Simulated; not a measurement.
# How far is this In5Sb from the hull?

Computed with DFT PBE, scalar-relativistic, plane waves, PAW. Settings: cutoff 420 eV, Γ-centred meshes spaced at most about 0.3 Å⁻¹, and about 0.25 Å⁻¹ or finer for metals (2π included), Gaussian smearing. No spin polarisation.

The zero of energy is the elements' standard structures at the same level; no fitted shifts are applied.

These are static total energies at zero pressure. These runs have no spin–orbit coupling, which can matter for Sb.

The competitors are the elements and 5 reference phases of this chemical system (from databases or known types: In2Sb, In3Sb, In5Sb3, InSb, InSb3), relaxed at the same level; other known phases may be missing.

The candidate was reached from: HoCo5 type (P6/mmm).

```
CELL_PARAMETERS angstrom
6.09610 0.00000 0.00000
-3.04805 5.27938 0.00000
0.00000 0.00000 5.61957
ATOMIC_POSITIONS crystal
In 0.33333 0.66667 0.00000
In 0.66667 0.33333 0.00000
In 0.50000 0.00000 0.50000
In 0.50000 0.50000 0.50000
In 0.00000 0.50000 0.50000
Sb 0.00000 0.00000 0.00000
```

Q: Is it stable, and against what?

A: Not stable. Its formation energy is 0.192 eV/atom. The lowest competing mixture at this composition is this:

| phase | space group | source | share of atoms | ΔE_f (eV/atom) |
| --- | --- | --- | --- | --- |
| In | - | element | 0.6667 | -0.0017 |
| InSb | F-43m (No. 216) | COD | 0.3333 | -0.128 |

The lowest database cell of In (-0.0017) lies slightly below the reference, hence the non-zero entry.

The mixture lies at -0.044 eV/atom, and the candidate lies 0.24 eV/atom above it. The candidate matches no cell in the subsets of the Crystallography Open Database and the Materials Project at hand. The margin is far too high for a likely synthesis. It has the CaCu5 type.
